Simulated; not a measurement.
Crystals of one structure type (bcc (W type)) and one family of elements, relaxed and computed with DFT-PBE+D3(BJ) with PAW potentials.

```
crystal  V (Å³/atom)  B₀ by P(V) fit (GPa)
-------  -----------  --------------------
Na             33.97                   8.9
K              68.73                   4.2
Rb             85.86                     ?
Cs            110.18                   2.1
```

### Question
Fit a straight line to ln B₀ against ln V and predict the withheld value.

### Answer
Least squares on the 3 shown rows: ln B₀ = -1.21 × ln V + (6.479), with a scatter of 5 %. For Rb this gives 3.0. The run itself gave 3.2, above the line by slightly more than the scatter.

All cells were relaxed under the symmetry of their starts (and spin orders); stability against distortions was not tested throughout. Scalar-relativistic: spin–orbit coupling is off unless named, which matters more the heavier the elements.

Potentials: the later of the program's two PAW sets.
